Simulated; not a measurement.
Simulated powder pattern, Cu Kα, λ = 1.54184 Å (kinematic, ideal powder, no thermal factors, no anomalous dispersion; the 30 strongest lines at most, above 1 %, up to 2θ = 90°):

```tsv
2θ (°)	I/Imax (%)
38.55	26
44.81	100
65.23	57
78.40	15
82.62	18
```

The pattern belongs to a structure relaxed with DFT-PBEsol with PAW potentials.

Problem. Pick the material that matches.
A. BeS, NiAs type
B. AlN, rock salt
C. SnTe, rock salt
D. Re, hcp (Mg type)

Solution. B, AlN, rock salt

Problem. Give the lattice parameters.

Solution. a = 4.045 Å.

Space group Fm-3m (rock salt). This is a known high-pressure phase of the composition, computed here at zero pressure and temperature. Symmetry was held in the PBEsol relaxation; whether a distortion lowers the energy is not shown.

Potentials: the later of the program's two PAW sets.
